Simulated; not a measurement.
This input for AcP (zincblende structure) was spoiled on purpose:

```yaml
crystal:
  lattice:
    - [0.0, 3.4380928638, 3.4380928638]
    - [3.4380928638, 0.0, 3.4380928638]
    - [3.4380928638, 3.4380928638, 0.0]
  atoms:
    - { symbol: Ac, position: [0.0, 0.0, 0.0] }
    - { symbol: P, position: [0.25, 0.25, 0.25] }
basis:
  ecutwfc: 600
  ecutrho_ratio: 5
kpoints:
  mp_grid: { grid: [6, 6, 6] }
hamiltonian:
  xc: r2scan
  hubbard: { sites: [{ species: P, l: g, u_eff: 4.0 }] }
scf:
  occupations: { method: gaussian, width: 0.05 }
  max_iter: 80
output:
  forces: true
  stress: true
```

Launched as:
```sh
dft run input.yaml --threads 2 --pin off --max-ram 3072MiB --backend cpu --events-out ev --progress --plain --runs-dir out
```

Q: What is wrong with it?

A: A U on a shell that isn't there. Against the sound input: hamiltonian.hubbard: {"sites": [{"species": "P", "l": "g", "u_eff": 4.0}]} (the cap on iterations is only a precaution).

What the program printed:

```
Error: YAML parse error: error: line 16 column 12: hamiltonian.hubbard: unknown variant `g`, expected one of `s`, `p`, `d`, `f`
  --> <input>:16:12
   |
```

The input was refused before any iteration. Cost: 0.02 s on 2 threads of Arm Neoverse V2, on a shared host, peak memory 0.021 GiB. The run before the change (r²SCAN, 600 eV, 6×6×6 mesh) gave:

| run | P (GPa) | gap on the mesh (eV) | cell moment (μB) | largest force component (eV/Å) |
| --- | --- | --- | --- | --- |
| sound | 0.0 | 1.67 | – | 0.000 |

The start was a prototype's sites filled with these elements, not a measured cell.

Of that run: Kohn–Sham gaps of semilocal functionals lie under measured ones, often by a third or more.
